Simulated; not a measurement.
When phonons scatter at every half wavelength, the thermal conductivity falls to a floor that sound speeds and atom density alone fix.

The reference row is sapphire. High-temperature limit of the Cahill–Pohl model. A layer 20 nm thick carries 2 GW/m².

Computed with a plane-wave PAW program. v_l, v_t, Young's modulus: r²SCAN, elastic tensor, Hill average; volume per atom: r²SCAN, relaxed cell; gap: r²SCAN.

Model phases, started by placing the elements on a structure type or from a typed cell, with no claim that they are known: 6H-GaN; 6H-CdS. Runs started from generated or typed cells of the structure named: ZnSiP2; GaP. No claim is made that these are known or stable phases: Ga3AlN4 (P-43m, cP8). Spin–orbit coupling is left out unless named; it moves the gap of GaP, 6H-GaN, β-Ga2O3, 6H-CdS, Ga3AlN4 (P-43m, cP8) by under 0.05 eV.

```csv
crystal,v_l (km/s),v_t (km/s),V (Å³/atom),Young's modulus (GPa),E_g (eV)
ZnSiP2 (chalcopyrite),7.13,4.19,18.92,148,1.56
"sapphire (α-Al2O3), reference",10.93,6.43,8.50,408,7.14
GaP (zinc blende),6.32,3.75,20.25,142,1.84
6H-GaN,7.54,4.31,11.37,285,2.22
α-quartz SiO2,6.07,4.09,12.62,95.7,6.60
β-Ga2O3,6.98,3.67,10.50,209,3.02
6H-CdS,4.20,1.90,25.39,46.8,1.57
"Ga3AlN4 (P-43m, cP8)",8.08,4.63,11.13,293,2.82
```

Model: κ_min = k_B n^(2/3)(v_l + 2v_t)/2.48 = 0.5567 (v_l + 2v_t)/V^(2/3); drop = flux × thickness/κ_min; relative value = κ_min/κ_min,ref.

**Question.** Work out κ_min, temperature drop and relative κ_min for β-Ga2O3.

**Answer.** 
κ_min = 0.5567 × (6.98 + 2 × 3.67)/10.50^(2/3) = 1.663 W/(m·K); temperature drop: 2 GW/m² × 20 nm/1.663 = 24 K; relative κ_min: 1.663/3.180 = 0.52.

**Question.** Put the candidates in order of relative κ_min, lowest first.

**Answer.** The same steps for every row:

| crystal | κ_min (W/(m·K)) | temperature drop (K) | κ_min (relative) |
|---|---|---|---|
| ZnSiP2 (chalcopyrite) | 1.216 | 33 | 0.38 |
| sapphire (α-Al2O3), reference | 3.180 | 13 | 1.00 |
| GaP (zinc blende) | 1.036 | 39 | 0.33 |
| 6H-GaN | 1.779 | 22 | 0.56 |
| α-quartz SiO2 | 1.464 | 27 | 0.46 |
| β-Ga2O3 | 1.663 | 24 | 0.52 |
| 6H-CdS | 0.516 | 78 | 0.16 |
| Ga3AlN4 (P-43m, cP8) | 1.936 | 21 | 0.61 |

In order of relative κ_min, lowest first: 6H-CdS (0.16 ± 0.0036), GaP (0.33 ± 0.0073), ZnSiP2 (0.38 ± 0.0085), α-quartz SiO2 (0.46 ± 0.010), β-Ga2O3 (0.52 ± 0.012), 6H-GaN (0.56 ± 0.012), Ga3AlN4 (P-43m, cP8) (0.61 ± 0.014), sapphire (1.00 ± 0.022). The ± follows from allowances picked for this note (v_l 3 %, v_t 3 %, volume per atom 1 %), carried to first order and added in quadrature, each row's own inputs moving alone; ≈ joins neighbours closer than their two ± added in quadrature. 7 of the 7 others clearly beat the reference on this figure.

**Question.** How does κ_min go with Young's modulus in this set, and what is the usual reason?

**Answer.** κ_min rises with Young's modulus in these rows (rank correlation 0.93 over 8 rows). The usual reason: stiff bonds mean fast sound.

κ_min estimates the floor for disordered forms near or above the Debye temperature; it is no prediction for the crystal, which as a rule conducts more, and far more where bonds are stiff. Only crystals with gaps over 1.2 eV at this level were drawn, so that electrons carry little heat when undoped. Where several phases of a formula are at hand, those over 0.1 eV/atom above the lowest were not drawn (by r²SCAN where it compared them, else by the largest value; a layered or molecular lowest phase counts only with a dispersion term); other phases could lie lower still. Crystals of Pb, Bi, Tl or Hg, those whose gap spin–orbit coupling moves by over 0.3 eV, and those of Te, I or Sb with no such test at hand were not drawn. Rows were sampled with a lean to familiar crystals, related or not, whatever their agreement with measurement; tables with many equal figures were not kept. Limits of the draw: no hydrogen; for moduli and speeds, an anisotropy index under 2.5, no layered crystals; no unfamiliar magnets, and cubic perovskites only if shown or known to be stable. As a rule kept out of such tables: 4f compounds, open-shell compounds run without a Hubbard term, cells found unstable in the tests at hand, cells close to a higher symmetry, and runs set to a pressure or over 12 % in volume from the crystal's fullest run.
